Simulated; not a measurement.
Q: TaSi₂ in space group P6_222 (No. 180; Ta on 3d, Si on 6j) is relaxed with r²SCAN in a plane-wave PAW code. What lattice parameters of the conventional cell result?

A: a = 4.781 Å, c = 6.555 Å.

Q: Give the free coordinates with the occupied sites.

A: In one choice of origin and axes:

```tsv
atom	site	symmetry	x	y	z
Ta	3d	222	0.5000	0.0000	0.5000
Si	6j	..2	0.3164	0.1582	0.1667
```

Q: Is it a metal or does it have a gap at this level?

A: No gap at this level.

Symmetry was held in the r²SCAN relaxation. The run is not spin-polarised. Spin–orbit coupling is left out wherever it is not named.

Potentials: the earlier of the program's two PAW sets.
